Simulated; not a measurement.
## Calculated ¹¹⁹Sn Mössbauer parameters for CdSe with Sn replacing Cd

Cell: a supercell of CdSe (wurtzite type, P6_3mc) built from a COD entry (the entry's cell lengths or inner coordinates differ somewhat from later room-temperature determinations), with all atoms left at the host's positions.

Space group P3m1 (No. 156); a = 8.6000, c = 14.0400 Å, γ = 120.00°.

| site | Wyckoff | site symmetry | x | y | z |
| --- | --- | --- | --- | --- | --- |
| Sn | 1a | 3m. | 0.0000 | 0.0000 | 0.0000 |
| Cd2 | 1a | 3m. | 0.0000 | 0.0000 | 0.5000 |
| Cd3 | 3d | .m. | 0.0000 | 0.5000 | 0.0000 |
| Cd4 | 3d | .m. | 0.0000 | 0.5000 | 0.5000 |
| Cd9 | 3d | .m. | 0.1667 | 0.8333 | 0.2500 |
| Cd10 | 3d | .m. | 0.1667 | 0.8333 | 0.7500 |
| Cd15 | 1c | 3m. | 0.6667 | 0.3333 | 0.2500 |
| Cd16 | 1c | 3m. | 0.6667 | 0.3333 | 0.7500 |
| Se17 | 1a | 3m. | 0.0000 | 0.0000 | 0.1925 |
| Se18 | 1a | 3m. | 0.0000 | 0.0000 | 0.6925 |
| Se19 | 3d | .m. | 0.0000 | 0.5000 | 0.1925 |
| Se20 | 3d | .m. | 0.0000 | 0.5000 | 0.6925 |
| Se25 | 3d | .m. | 0.1667 | 0.8333 | 0.4425 |
| Se26 | 3d | .m. | 0.1667 | 0.8333 | 0.9425 |
| Se31 | 1c | 3m. | 0.6667 | 0.3333 | 0.4425 |
| Se32 | 1c | 3m. | 0.6667 | 0.3333 | 0.9425 |

One atom of each set is listed.

Method: Kohn–Sham DFT, PBE, plane waves and PAW, scalar-relativistic, 420 eV cutoff, Γ-centred 3×3×2 k-points, Fermi–Dirac smearing 0.01 eV.

Isomer shifts (against SnO₂) follow from the electron density at the nucleus, δ = α(ρ − ρ₀), with α = 0.099 mm s⁻¹ a₀³ and ρ₀ = 183191.44 a₀⁻³ from a line fitted to 8 measured compounds at this level of theory (rms miss 0.12 mm/s). ΔE_Q = ½eQV_zz(1 + η²/3)^½ with Q = -0.132 b for the 23.9 keV state.

**Question.** Where do the absorption lines lie?

**Answer.** Sn (1 atom a cell): δ = 3.52, |ΔE_Q| = 0.36 mm/s, a doublet at 3.34 and 3.70 mm/s.

The run isn't spin-polarised, and a state with spin may lie lower. The defect repeats with the cell of 32 atoms, so it feels its images: sites between two images don't show the values beside a lone defect, and zeros or small values of η there can come from the images' arrangement. The defect cell has no gap above 0.1 eV on its mesh, so the values can hang on the smearing and the k-mesh. Without spin–orbit coupling (the program notes it for Sn) the gradients can shift by some per cent, and by up to a factor of two, as the program warns. The neighbours have not yet relaxed around the defect (largest force 1.3 eV/Å), so a real crystal will differ. Shifts outside the range of the fitted compounds (-0.5 to 3.2 mm/s for Sn) are extrapolations.

A run of the calculation behind this (32 atoms in its input) took 1.9 min of wall time on 4 threads of Arm Neoverse V2, with a peak memory of 5.4 GiB. The command was `dft run input.yaml --threads 4 --pin off --max-ram 8192MiB --backend cpu --events-out ev --progress --plain --runs-dir out`. The machine was shared with other jobs. The program was a development build.
